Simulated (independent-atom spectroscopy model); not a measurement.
**X-ray reflectivity of C / B₄C / Si**

Model calculation of the specular X-ray reflectivity by Parratt recursion with Névot-Croce roughness and Henke factors; no beam divergence or background; θ is the grazing angle of incidence, not 2θ. Photon energy 8047.8 eV; layers from the top.

```
layer  density (g/cm³)  thickness (nm)  roughness of its top (nm)
    C             2.08            42.5                       0.26
  B₄C             2.28            17.7                       0.16
   Si             2.33       substrate                       0.91
```

| θ (°) | log₁₀ R |
| --- | --- |
| 0.07 | 0.00 |
| 0.09 | 0.00 |
| 0.11 | 0.00 |
| 0.13 | 0.00 |
| 0.15 | 0.00 |
| 0.17 | 0.00 |
| 0.19 | 0.00 |
| 0.21 | -0.01 |
| 0.23 | -0.57 |
| 0.25 | -1.02 |
| 0.27 | -1.33 |
| 0.29 | -1.49 |
| 0.31 | -1.52 |
| 0.33 | -1.94 |
| 0.35 | -1.90 |
| 0.37 | -1.93 |
| 0.39 | -2.23 |
| 0.41 | -2.27 |
| 0.43 | -2.29 |
| 0.45 | -2.50 |
| 0.47 | -2.53 |
| 0.49 | -2.53 |
| 0.51 | -2.74 |
| 0.53 | -2.84 |
| 0.55 | -2.74 |
| 0.57 | -2.84 |
| 0.59 | -3.06 |
| 0.61 | -3.04 |
| 0.63 | -3.03 |
| 0.65 | -3.16 |
| 0.67 | -3.23 |
| 0.69 | -3.21 |
| 0.71 | -3.32 |
| 0.73 | -3.44 |
| 0.75 | -3.38 |
| 0.77 | -3.39 |
| 0.79 | -3.56 |
| 0.81 | -3.63 |
| 0.83 | -3.56 |
| 0.85 | -3.61 |
| 0.87 | -3.73 |
| 0.89 | -3.75 |
| 0.91 | -3.76 |
| 0.93 | -3.85 |
| 0.95 | -3.87 |
| 0.97 | -3.85 |
| 0.99 | -3.92 |
| 1.01 | -4.05 |
| 1.03 | -4.03 |
| 1.05 | -3.99 |
| 1.07 | -4.07 |
| 1.09 | -4.17 |
| 1.11 | -4.17 |
| 1.13 | -4.17 |
| 1.15 | -4.23 |
| 1.17 | -4.25 |
| 1.19 | -4.27 |
| 1.21 | -4.35 |
| 1.23 | -4.40 |
| 1.25 | -4.36 |

The reflectivity stays below one half from 0.23° on. Away from its ends the grid shows 8 minima deeper than 0.02 in log₁₀ R, and log₁₀ R is -4.4 at 1.25°. Above the critical angle this step would barely resolve the fastest fringes.
